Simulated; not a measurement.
The relaxed structure here is a generated cell of P: the first start was made by placing the elements on the sites of a structure type, and it relaxed to the A7 structure, which phosphorus is known to take under high pressure. The cell here is relaxed at zero pressure, where that form is not the stable one. Known forms of P include space group No. 64.

A relaxed structure of P. Space group R-3m (No. 166), AFLOW prototype A_hR2_166_c (A7, as in As). Method: r2SCAN (plane waves to 500 eV, PAW, scalar-relativistic).

```cif
data_P2
_chemical_formula_sum 'P2'
_space_group_name_H-M_alt 'P 1'
_space_group_IT_number 1
_cell_length_a 3.68078
_cell_length_b 3.68078
_cell_length_c 3.68078
_cell_angle_alpha 56.180
_cell_angle_beta 56.180
_cell_angle_gamma 56.180
loop_
_space_group_symop_operation_xyz
  'x, y, z'
loop_
_atom_site_label
_atom_site_type_symbol
_atom_site_fract_x
_atom_site_fract_y
_atom_site_fract_z
_atom_site_occupancy
P1 P 0.72803 0.72803 0.72803 1
P2 P 0.27197 0.27197 0.27197 1
```

```yaml
volume_per_atom: 16.07 Å³
density: 3.20 g/cm³
band_gap: zero (metallic)
Density of states at the Fermi level: about 0.13 states/eV/atom (0.05 eV Fermi–Dirac broadening, 16×16×16 k-mesh)
shortest_distances: P–P 2.30 Å
k-mesh: 16×16×16
```

No spin polarisation in the result.

The run could not lose the symmetry of its start, so the end can be a saddle point.
